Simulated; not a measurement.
VBiO$_{4}$:
```
CELL_PARAMETERS angstrom
      3.75766     2.61050     0.00000
     -3.75766     2.61050     0.00000
     -2.88669     0.00000     4.24718
ATOMIC_POSITIONS crystal
  V  0.36390 0.36390 0.00000
  Bi 0.90677 0.90677 0.50000
  O  0.05317 0.32435 0.65537
  O  0.74340 0.35844 0.02828
  O  0.35844 0.74340 0.97172
  O  0.32435 0.05317 0.34463
```

Tensor components refer to the Cartesian frame of this cell.

Q: Give the high-frequency dielectric tensor and the Born effective charge tensors of the independent atoms from DFPT, DFT-LDA with PAW potentials.

A: 
ε∞:
```
5.80  0.00  0.59
0.00  4.91  0.00
0.59  0.00  5.60
```
Z* of atom 1 (V), rows: field, columns: displacement, in e:
```
 4.42   0.00  -0.44
 0.00   3.69   0.00
 1.12   0.00   4.06
```
Z* of atom 2 (Bi), rows: field, columns: displacement, in e:
```
5.59  0.00  1.43
0.00  4.30  0.00
0.25  0.00  5.22
```
Z* of atom 3 (O), rows: field, columns: displacement, in e:
```
-1.96   1.05   0.17
 1.07  -2.27  -1.26
 0.48  -1.73  -2.78
```
Z* of atom 4 (O), rows: field, columns: displacement, in e:
```
-3.04  -1.24  -0.67
-1.13  -1.73   0.26
-1.16   0.03  -1.86
```

Space group C2. The first step of the workflow began from a Materials Project structure, measured or hypothetical; the Crystallography Open Database copy checked does not list it. It is not the phase usual at ambient conditions (monoclinic scheelite). The LDA relaxation kept the symmetry of its start; of distortions, only those at the zone centre were tested. No spin polarisation was allowed. No Hubbard U is applied. Spin–orbit coupling is left out wherever it is not named.

Potentials: the later of the program's two PAW sets.
